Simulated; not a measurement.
Question: HfB$_{2}$ in space group P6/mmm (No. 191; Hf on 1a, B on 2d) is relaxed with DFT-r²SCAN with PAW potentials. What lattice parameters of the conventional cell result?

Answer: a = 3.136 Å, c = 3.481 Å.

Question: Is it a metal or does it have a gap at this level?

Answer: No gap at this level.

The r²SCAN relaxation kept the symmetry of its start. No spin polarisation was allowed. Scalar-relativistic: spin–orbit coupling is off unless named, which matters more the heavier the elements.

Potentials: the later of the program's two PAW sets.
